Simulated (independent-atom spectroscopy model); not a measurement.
Angle-resolved photoemission from 1.1 nm AlN on Si

Simulated: angle-resolved photoelectron peak ratio of a uniform film on a substrate, with effective attenuation lengths from TPP-2M inelastic mean free paths (nominal band gaps) corrected for elastic scattering by the single-scattering albedo, Dirac-Hartree-Slater cross sections, magic-angle geometry in the dipole approximation. Angles are from the surface normal. Film AlN (3.02 g/cm³) on Si (2.33 g/cm³), photon energy 5414.7 eV, peaks Al 1s (film) and Si 1s (substrate).

Attenuation lengths: 6.90 nm for the film peak in the film, 6.46 nm for the substrate peak in the film and 6.42 nm in the substrate.

The ratio is R = R∞·[1 − exp(−d/(L_f cos θ))]/exp(−d/(L_s cos θ)), with L_f and L_s the first two lengths and R∞ = 0.7247 the ratio of the bulk signals, which holds the third.

```csv
emission angle (°),film/substrate ratio
0,0.127
10,0.129
20,0.136
30,0.148
40,0.170
45,0.186
50,0.207
55,0.237
```
